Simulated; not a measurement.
Data:

TaGe₂:
```cif
data_Ge2Ta
_chemical_formula_sum 'Ta1 Ge2'
_space_group_name_H-M_alt 'P6/mmm'
_space_group_IT_number 191
_space_group_name_Hall '-P 6 2'
_cell_length_a 4.60869
_cell_length_b 4.60869
_cell_length_c 2.69166
_cell_angle_alpha 90.000
_cell_angle_beta 90.000
_cell_angle_gamma 120.000
loop_
_atom_site_label
_atom_site_type_symbol
_atom_site_symmetry_multiplicity
_atom_site_Wyckoff_symbol
_atom_site_fract_x
_atom_site_fract_y
_atom_site_fract_z
_atom_site_occupancy
Ta1 Ta 1 a 0.00000 0.00000 0.00000 1
Ge1 Ge 2 d 0.33333 0.66667 0.50000 1
```

This is the PBEsol-relaxed structure.

Question: All from DFT-PBEsol with PAW potentials, unless another level is named. Give the electronic character.

Answer: metallic (no gap).

Question: And the formation energy from the elements (no fitted shifts)?

Answer: 0.16 eV/atom.

Question: What about the density of states at the Fermi level?

Answer: 0.50 states/eV per atom (mean over ±0.08 eV).

Question: Next, the gap with spin–orbit coupling?

Answer: none (metallic).

A made-up cell: these elements were put on the sites of a structure type; neither database checked (COD, Materials Project) lists it. COD files the formula under space group No. 180, so this cell is another polymorph or a model. Whether it is the stable phase at ambient conditions was not checked. The cell was relaxed with PBEsol under the symmetry of its start. At this level the phase is dynamically unstable (imaginary phonons). The run is not spin-polarised. The references are the lowest solids computed at this level, not always the standard phases. Scalar-relativistic: spin–orbit coupling is off unless named, which matters more the heavier the elements.

Potentials: the earlier of the program's two PAW sets. The files were generated under PBE; for other functionals the program regenerates the frozen cores, and for LDA and PBEsol the local potential too.
